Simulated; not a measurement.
Input file for the program:

Input:
```yaml
crystal:
  lattice:
    - [-3.3131588654, 3.3131588654, 6.013558161]
    - [3.3131588654, -3.3131588654, 6.013558161]
    - [3.3131588654, 3.3131588654, -6.013558161]
  atoms:
    - { symbol: Ta, position: [0.0070692983, 0.1851610344, 0.5] }
    - { symbol: Ta, position: [0.9929307017, 0.8148389656, 0.5] }
    - { symbol: Ta, position: [0.1851610344, 0.6851610344, 0.1780917361] }
    - { symbol: Ta, position: [0.8148389656, 0.3148389656, 0.8219082639] }
    - { symbol: Ta, position: [0.6851610344, 0.5070692983, 0.5] }
    - { symbol: Ta, position: [0.3148389656, 0.4929307017, 0.5] }
    - { symbol: Ta, position: [0.5070692983, 0.0070692983, 0.8219082639] }
    - { symbol: Ta, position: [0.4929307017, 0.9929307017, 0.1780917361] }
    - { symbol: Ta, position: [0.5, 0.5, 0.0] }
    - { symbol: Ta, position: [0.0, 0.0, 0.0] }
    - { symbol: Ge, position: [0.1358772603, 0.6358772603, 0.7717545206] }
    - { symbol: Ge, position: [0.8641227397, 0.3641227397, 0.2282454794] }
    - { symbol: Ge, position: [0.6358772603, 0.8641227397, 0.5] }
    - { symbol: Ge, position: [0.3641227397, 0.1358772603, 0.5] }
    - { symbol: Ge, position: [0.75, 0.75, 0.0] }
    - { symbol: Ge, position: [0.25, 0.25, 0.0] }
kpoints:
  mp_grid: { grid: [9, 9, 9] }
hamiltonian:
  xc: r2scan
  pseudopotentials: { kind: paw }
scf:
  occupations: { method: gaussian, width: 0.05 }
relax:
  f_tol: 0.01
  max_steps: 60
  cell: { stress_tol: 0.015 }
output: { eigenvalues: true }
```

Output (shortened):

```
Pseudopotential: Ta, paw, valence charge 13
Pseudopotential: Ge, paw, valence charge 14
Functional definition: r2SCAN
Crystal: 16 atoms, lattice volume = 264.044 Å³
Basis set: ecut = 500 eV, 6629 PW (Γ), exchange–correlation on 240×240×240 points (64 copies of the dense FFT grid, shifted against one another)
Bands: 129, of which v1, the nominal top of the filled ones, is band 107 counted from 1 (106 counted from 0)
Symmetry: 16 space group operations
Space group: I4/mcm (ITA 140), of the structure as read, at distance tolerance 6.4e-5 Å
k-points: 75 of 729
SCF iter   1: F=—  HF=-125267.076219 eV  |F-HF|=—  |Δ(HF+E_count)|=         —  Δρ=6.83e-3  dr2=1.06e-1  dr2_τ=2.19e-1  ethr=1.77e-3  ⟨swp⟩=6.0  Hψ=36431  notcnv=0  defer=191
preconditioner: auto → Kerker (q_TF=auto, 2.634 Å⁻¹)
SCF iter   2: F=—  HF=-125267.316147 eV  |F-HF|=—  |Δ(HF+E_count)|=   2.40e-1  Δρ=3.83e-3  dr2=2.50e-2  dr2_τ=3.37e-3  ethr=4.95e-5  ⟨swp⟩=2.0  Hψ=17475  notcnv=0  defer=1099
SCF iter   3: F=—  HF=-125267.322730 eV  |F-HF|=—  |Δ(HF+E_count)|=   6.58e-3  Δρ=1.92e-3  dr2=8.55e-3  dr2_τ=5.90e-4  ethr=1.17e-5  ⟨swp⟩=1.3  Hψ=8643  notcnv=0  defer=1099
SCF iter   4: F=—  HF=-125267.324183 eV  |F-HF|=—  |Δ(HF+E_count)|=   1.45e-3  Δρ=2.63e-4  dr2=2.18e-4  dr2_τ=2.37e-5  ethr=4.00e-6  ⟨swp⟩=2.0  Hψ=11374  notcnv=0  defer=1099
SCF iter   5: F=—  HF=-125267.324219 eV  |F-HF|=—  |Δ(HF+E_count)|=   3.60e-5  Δρ=7.46e-5  dr2=2.25e-5  dr2_τ=3.10e-6  ethr=1.02e-7  ⟨swp⟩=2.0  Hψ=13627  notcnv=0  defer=1099
SCF iter   6: F=—  HF=-125267.324108 eV  |F-HF|=—  |Δ(HF+E_count)|=   1.11e-4  Δρ=2.67e-5  dr2=4.26e-6  dr2_τ=3.30e-7  ethr=1.05e-8  ⟨swp⟩=2.0  Hψ=13631  notcnv=0  defer=1099
SCF iter   7: F=—  HF=-125267.324108 eV  |F-HF|=—  |Δ(HF+E_count)|=   4.78e-7  Δρ=1.02e-5  dr2=3.57e-7  dr2_τ=3.26e-8  ethr=1.99e-9  ⟨swp⟩=2.0  Hψ=13625  notcnv=0  defer=1099
SCF iter   8: F=-125267.324108 eV  HF=-125267.324108 eV  |F-HF|=5.03e-8  |Δ(HF+E_count)|=   6.38e-8  Δρ=3.73e-6  dr2=5.86e-8  dr2_τ=5.00e-9  ethr=4.67e-11  ⟨swp⟩=11.0  Hψ=38910  notcnv=0
SCF 1 converged in 8 iterations: F = -125267.324108 eV  dr2 = 5.86e-8
relax step   1: F+E_penalty+E_count = -125267.32410765 eV  Δ(F+E_penalty+E_count) = +0.000e0 eV  max|allowed force component| = 4.408e-3 eV/Å  Δτ_max = 0.0000 Å  P =  0.000 GPa  Ω = 264.044 Å³  (8 SCF iters, dr2 threshold 1.00e-7 eV, accepted)
Crystal: 16 atoms, lattice volume = 264.009 Å³
Basis set: ecut = 500 eV, 6637 PW (Γ), exchange–correlation on 240×240×240 points (64 copies of the dense FFT grid, shifted against one another)
iter 1 solved again at ethr=2.75e-8 eV; its pass at ethr=3.10e-3 eV (dr2=5.89e-5 eV) is discarded
SCF iter   1: F=—  HF=-125267.324107 eV  |F-HF|=—  |Δ(HF+E_count)|=         —  Δρ=1.38e-4  dr2=6.82e-5  dr2_τ=1.77e-4  ethr=2.75e-8  ⟨swp⟩=3.0  Hψ=37084  notcnv=0
preconditioner: auto → Kerker (q_TF=auto, 2.634 Å⁻¹)
SCF iter   2: F=—  HF=-125267.324247 eV  |F-HF|=—  |Δ(HF+E_count)|=   1.40e-4  Δρ=5.90e-5  dr2=1.21e-5  dr2_τ=1.09e-6  ethr=2.75e-8  ⟨swp⟩=2.0  Hψ=16973  notcnv=0
SCF iter   3: F=—  HF=-125267.324106 eV  |F-HF|=—  |Δ(HF+E_count)|=   1.41e-4  Δρ=2.55e-5  dr2=3.18e-6  dr2_τ=8.92e-8  ethr=5.64e-9  ⟨swp⟩=2.0  Hψ=11024  notcnv=0
SCF iter   4: F=—  HF=-125267.324105 eV  |F-HF|=—  |Δ(HF+E_count)|=   4.28e-7  Δρ=5.07e-6  dr2=9.39e-8  dr2_τ=4.96e-9  ethr=1.49e-9  ⟨swp⟩=2.0  Hψ=12461  notcnv=0
SCF iter   5: F=-125267.324105 eV  HF=-125267.324105 eV  |F-HF|=1.00e-8  |Δ(HF+E_count)|=   1.24e-8  Δρ=1.39e-6  dr2=5.16e-9  dr2_τ=2.28e-10  ethr=5.27e-12  ⟨swp⟩=10.1  Hψ=45280  notcnv=0
SCF 2 converged in 5 iterations: F = -125267.324105 eV  dr2 = 5.16e-9
relax step   2: F+E_penalty+E_count = -125267.32410512 eV  Δ(F+E_penalty+E_count) = +2.529e-6 eV  max|allowed force component| = 3.205e-3 eV/Å  Δτ_max = 0.0003 Å  P = +0.021 GPa  Ω = 264.009 Å³  energy of the carried Pulay correction = +1.218e-5 eV  (5 SCF …
Crystal: 16 atoms, lattice volume = 264.049 Å³
iter 1 solved again at ethr=1.26e-8 eV; its pass at ethr=3.10e-3 eV (dr2=2.69e-5 eV) is discarded
SCF iter   1: F=—  HF=-125267.324232 eV  |F-HF|=—  |Δ(HF+E_count)|=         —  Δρ=8.01e-5  dr2=2.91e-5  dr2_τ=5.47e-5  ethr=1.26e-8  ⟨swp⟩=3.0  Hψ=35260  notcnv=0
preconditioner: auto → Kerker (q_TF=auto, 2.634 Å⁻¹)
SCF iter   2: F=—  HF=-125267.324282 eV  |F-HF|=—  |Δ(HF+E_count)|=   4.96e-5  Δρ=3.32e-5  dr2=3.10e-6  dr2_τ=4.42e-7  ethr=1.26e-8  ⟨swp⟩=2.0  Hψ=16972  notcnv=0
SCF iter   3: F=—  HF=-125267.324139 eV  |F-HF|=—  |Δ(HF+E_count)|=   1.43e-4  Δρ=1.41e-5  dr2=5.09e-7  dr2_τ=2.61e-8  ethr=1.45e-9  ⟨swp⟩=2.0  Hψ=11089  notcnv=0
SCF iter   4: F=—  HF=-125267.324139 eV  |F-HF|=—  |Δ(HF+E_count)|=   1.15e-8  Δρ=2.07e-6  dr2=7.90e-9  dr2_τ=2.09e-9  ethr=2.38e-10  ⟨swp⟩=2.0  Hψ=12474  notcnv=0
SCF iter   5: F=—  HF=-125267.324139 eV  |F-HF|=—  |Δ(HF+E_count)|=   2.01e-9  Δρ=7.20e-7  dr2=1.06e-9  dr2_τ=5.66e-11  ethr=3.69e-12  ⟨swp⟩=2.1  Hψ=15273  notcnv=0
SCF iter   6: F=—  HF=-125267.324139 eV  |F-HF|=—  |Δ(HF+E_count)|=  3.20e-10  Δρ=2.91e-7  dr2=1.85e-10  dr2_τ=1.36e-11  ethr=1.00e-12  ⟨swp⟩=2.0  Hψ=14252  notcnv=0
SCF iter   7: F=—  HF=-125267.324139 eV  |F-HF|=—  |Δ(HF+E_count)|=  8.73e-11  Δρ=8.88e-8  dr2=1.82e-11  dr2_τ=6.25e-13  ethr=1.00e-12  ⟨swp⟩=2.0  Hψ=10425  notcnv=0
SCF iter   8: F=-125267.324139 eV  HF=-125267.324139 eV  |F-HF|=0.00e0  |Δ(HF+E_count)|=  4.37e-11  Δρ=1.79e-8  dr2=1.50e-12  dr2_τ=4.90e-14  ethr=1.00e-12  ⟨swp⟩=9.6  Hψ=45602  notcnv=0
SCF 3 converged in 8 iterations: F = -125267.324139 eV  dr2 = 1.50e-12
relax step   3: F+E_penalty+E_count = -125267.32413892 eV  Δ(F+E_penalty+E_count) = -3.127e-5 eV  max|allowed force component| = 8.778e-4 eV/Å  Δτ_max = 0.0004 Å  P = -0.008 GPa  Ω = 264.049 Å³  energy of the carried Pulay correction = -3.153e-6 eV  (8 SCF iters, accepted)
Crystal: 16 atoms, lattice volume = 264.049 Å³
iter 1 solved again at ethr=1.22e-8 eV; its pass at ethr=3.10e-3 eV (dr2=2.62e-5 eV) is discarded
SCF iter   1: F=—  HF=-125267.324275 eV  |F-HF|=—  |Δ(HF+E_count)|=         —  Δρ=1.73e-5  dr2=1.40e-8  dr2_τ=2.20e-9  ethr=1.22e-8  ⟨swp⟩=4.0  Hψ=68632  notcnv=0
preconditioner: auto → Kerker (q_TF=auto, 2.634 Å⁻¹)
SCF iter   2: F=—  HF=-125267.324144 eV  |F-HF|=—  |Δ(HF+E_count)|=   1.31e-4  Δρ=8.78e-6  dr2=3.59e-9  dr2_τ=3.97e-8  ethr=6.53e-12  ⟨swp⟩=3.0  Hψ=18337  notcnv=0
SCF iter   3: F=—  HF=-125267.324145 eV  |F-HF|=—  |Δ(HF+E_count)|=   9.64e-7  Δρ=1.75e-7  dr2=7.62e-11  dr2_τ=3.47e-11  ethr=1.68e-12  ⟨swp⟩=2.0  Hψ=16055  notcnv=0
SCF iter   4: F=-125267.324145 eV  HF=-125267.324145 eV  |F-HF|=0.00e0  |Δ(HF+E_count)|=  2.18e-10  Δρ=6.11e-8  dr2=5.74e-12  dr2_τ=1.65e-12  ethr=1.00e-12  ⟨swp⟩=8.0  Hψ=40782  notcnv=0
SCF 4 converged in 4 iterations: F = -125267.324145 eV  dr2 = 5.74e-12
relax step   4: F+E_penalty+E_count = -125267.32414500 eV  Δ(F+E_penalty+E_count) = -6.076e-6 eV  max|allowed force component| = 8.772e-4 eV/Å  Δτ_max = 0.0000 Å  P = -0.008 GPa  Ω = 264.049 Å³  stress off target by 8.27e-3 GPa  SCF on the basis re-selected …
basis re-selected at this cell: Δ(F+E_penalty+E_count) = -6.076e-6 eV, ΔP = +0.000 GPa vs the last step
the relaxation is at rest under the 16 symmetry operations that the run kept from its start: a minimum is not shown …
SCF converged after 4 iterations
Stability not checked: this state was not tested for a lower state beside it, because too few of the mixer's solves of this state at the end of the SCF gave a …
Free energy (F): -125267.324145 eV
Harris-Foulkes:  -125267.324145 eV  (|F-HF|=0.00e0)
Internal energy: -125267.317066 eV  (E = F + TS)
E sigma→0 (E₀):  -125267.320605 eV
Entropy (-TS):   -0.007079 eV (-0.442 meV/atom)
Fermi energy:    18.445024 eV
--- Per-component energies (eV) ---
  E_band       = -1482.436769
  E_kinetic    = 4357.171131
  E_local      = -17656.677601  (includes V_loc(G=0)·N_el)
  E_nonlocal   = 2674.051787
  E_hartree    = 7414.519982
  E_xc         = -2472.621648
  E_vxc        = -2647.434004  (∫ρ·V_xc dr)
  E_paw        = -96442.603650  (= ΣΔE_a)
  E_vpaw       = -3173.862300  (= ΣTr[D̂ρ^β])
  E_aug_tail   = 0.000888  (compensation charges beyond the density's cutoff)
  E_vtau       = 135.273292  (kinetic-family band-sum trace: ∫τ·v_τ [+ j·A + Jᵃ·Aᵃ] dr)
  E_ewald      = -23127.080557
  E_core_change = -14.077397  (= ΣΔE_core)
  E_smearing   = -0.007079  (= −TS)
  E_closure    =  0.000000  (closes the sum)
  Σ components = -125267.324145   (vs F -125267.324145, Δ=0.00e0)
  [band-id]    e_kinetic+e_local+e_nonlocal+2·e_hartree+e_vxc+e_vpaw+e_augmentation_tail+e_vtau = -1482.436843   (vs E_band -1482.436769, Δ=-7.40e-5)
--- Forces (eV/Å), atoms counted from 1 ---
  atom   1  Ta     0.00004552    -0.00004552     0.00000473
  atom   2  Ta    -0.00004552     0.00004552    -0.00000473
  atom   3  Ta     0.00004552     0.00004552     0.00000473
  atom   4  Ta    -0.00004552    -0.00004552    -0.00000473
  atom   5  Ta    -0.00004552     0.00004552     0.00000473
  atom   6  Ta     0.00004552    -0.00004552    -0.00000473
  atom   7  Ta    -0.00004552    -0.00004552     0.00000473
  atom   8  Ta     0.00004552     0.00004552    -0.00000473
  atom   9  Ta     0.00000000     0.00000000     0.00000000
  atom  10  Ta     0.00000000     0.00000000     0.00000000
  atom  11  Ge     0.00087716     0.00087716     0.00000000
  atom  12  Ge    -0.00087716    -0.00087716     0.00000000
  atom  13  Ge    -0.00087716     0.00087716     0.00000000
  atom  14  Ge     0.00087716    -0.00087716     0.00000000
  atom  15  Ge     0.00000000     0.00000000     0.00000000
  atom  16  Ge     0.00000000     0.00000000     0.00000000
  max |Σ_I F_I| component: 6.40e-18 eV/Å
--- Stress (GPa, compression-positive) ---
       -0.008272       0.000000       0.000000
        0.000000      -0.008272       0.000000
        0.000000       0.000000      -0.006052
  P = ⅓ Tr σ = -0.0075 GPa (-0.075 kbar)
--- Band table (eV; the first three rows and the last of 75) ---
  k-point 0: bands = ["-51.7463", "-51.7225", "-51.7189", "-51.7189", "-51.7088", "-51.7000", "-51.6912", "-51.6912", "-51.4075", "-51.4063", "-17.9205", "-17.8909", "-17.8367", "-17.8149", "-17.8149", "-17.7955", "-17.7854", "-17.7854", "-17.6990", …
  k-point 1: bands = ["-51.7453", "-51.7224", "-51.7223", "-51.7189", "-51.7062", "-51.6991", "-51.6923", "-51.6913", "-51.4074", "-51.4064", "-17.9152", "-17.8940", "-17.8305", "-17.8123", "-17.8089", "-17.8004", "-17.7832", "-17.7790", "-17.7127", …
  k-point 2: bands = ["-51.7424", "-51.7278", "-51.7221", "-51.7189", "-51.7036", "-51.6963", "-51.6953", "-51.6915", "-51.4072", "-51.4066", "-17.9076", "-17.8868", "-17.8395", "-17.8158", "-17.7927", "-17.7819", "-17.7741", "-17.7700", "-17.7232", …
  k-point 74: bands = ["-51.7437", "-51.7217", "-51.7216", "-51.7199", "-51.7080", "-51.7019", "-51.6906", "-51.6906", "-51.4075", "-51.4062", "-17.8962", "-17.8601", "-17.8550", "-17.8485", "-17.8101", "-17.7609", "-17.7490", "-17.7358", "-17.7038", …
--- Relaxed structure (3 steps of the walk, 2 accepted, 1 SCFs on fresh bases) ---
  F+E_penalty+E_count = -125267.32414500 eV   max|allowed force component| = 8.772e-4 eV/Å   (the final SCF, on the basis selected at the relaxed cell)
  cell:  # Å, volume = 264.0490 Å³
    - [-3.313737577241557, 3.313737577241557, 6.011574434436046]
    - [3.313737577241557, -3.313737577241557, 6.011574434436046]
    - [3.313737577241557, 3.313737577241557, -6.011574434436046]
  atoms:
    - { symbol: Ta, position: [0.007094509051956771, 0.18519863376467438, 0.4999999999999999] }
    - { symbol: Ta, position: [0.9929054909480431, 0.8148013662353255, 0.4999999999999999] }
    - { symbol: Ta, position: [0.18519863376467452, 0.6851986337646745, 0.1781041247127176] }
    - { symbol: Ta, position: [0.8148013662353256, 0.31480136623532556, 0.8218958752872825] }
    - { symbol: Ta, position: [0.6851986337646745, 0.5070945090519569, 0.4999999999999999] }
    - { symbol: Ta, position: [0.3148013662353256, 0.49290549094804315, 0.5] }
    - { symbol: Ta, position: [0.5070945090519569, 0.0070945090519567156, 0.8218958752872824] }
    - { symbol: Ta, position: [0.49290549094804326, 0.9929054909480431, 0.1781041247127176] }
    - { symbol: Ta, position: [0.5, 0.5, 0.0] }
    - { symbol: Ta, position: [0.0, 0.0, 0.0] }
    - { symbol: Ge, position: [0.13588644686413653, 0.6358864468641364, 0.7717728937282732] }
    - { symbol: Ge, position: [0.8641135531358634, 0.36411355313586335, 0.22822710627172674] }
    - { symbol: Ge, position: [0.6358864468641368, 0.8641135531358635, 0.5] }
    - { symbol: Ge, position: [0.36411355313586335, 0.13588644686413662, 0.5] }
    - { symbol: Ge, position: [0.7500000000000001, 0.7500000000000001, 0.0] }
    - { symbol: Ge, position: [0.25, 0.25, 0.0] }
```

Cost: roughly 20 core-minutes on shared cores.

The workflow started from a Materials Project entry (that database holds measured and hypothetical structures alike); the Crystallography Open Database copy checked does not list it. Its standing as an ambient phase is unchecked. The cell was relaxed with r²SCAN under the symmetry of its start; its stability against distortions is not shown here. The run is not spin-polarised. Spin–orbit coupling is left out wherever it is not named.

Potentials: the later of the program's two PAW sets.

The program is a plane-wave DFT code.
